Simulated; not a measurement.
Method: PBE, scalar-relativistic; no spin polarisation; PAW, 600 eV, 14×14×14 k-mesh, Gaussian smearing of 0.05 eV; PAW files: the program's generated set soft_2.

A crystal of composition XAl2, relaxed at this level of theory, gives this pattern between 10° and 80°.

Cu Kα1 powder pattern (kinematic, no thermal factors).
```tsv
2θ (°)	relative intensity
14.90	63
25.74	100
30.05	23
33.54	88
35.08	42
38.30	28
45.65	15
45.77	8
46.85	28
50.46	15
52.91	11
57.49	24
58.95	15
59.85	14
60.17	17
61.95	31
62.47	2
70.38	9
70.48	9
73.71	5
74.14	5
76.13	4
76.79	5
79.97	5
```

Task: Which lattice and cell does the pattern come from?

Result: Tetragonal, space group I4/mmm (No. 139), a = 3.615 Å, b = 3.615 Å, c = 11.884 Å, α = 90.00°, β = 90.00°, γ = 90.00°. The line positions fix the lattice at most, not the space group, and lines under 1 % of the strongest aren't listed; this is the group of the computed cell.

The calculation on XAl2, where X is one element, gave:

```yaml
Band_gap: zero (metallic)
Density_of_states_at_the_Fermi_level: 0.48 states/(eV·atom)
Bader_charges: X 0.97; Al -0.48 e
f_electrons_orthogonalised_atomic_orbitals: X 0.43
Formation_energy_from_the_elements_0_K_uncorrected: -0.13 eV/atom
Bulk_modulus_Birch–Murnaghan: 51 GPa
Pressure_derivative_B0′: 3.7
```

Sites: X on 2a, Al on 4e.

Task: Which element is X?
A. Fr
B. Th
C. Ac
D. Pa

Result: C. X is Ac, so the compound is AcAl2.

The start was a prototype's sites filled with these elements, not a measured cell.

No spin–orbit coupling, a notable omission for heavy elements.

Wall time of the runs with 3 atoms in the input, where recorded: PBE fixed-volume relaxation (7 runs), 1.9 to 2.6 min each; PBE single point, 3.9 min. They ran on 2 threads (processor not recorded). Launch command: `dft run input.yaml --threads 2 --pin off --max-ram 2662MiB --backend cpu --events-out ev --progress --plain --runs-dir out`. Each time covers all that its run computed. The program was a development build.
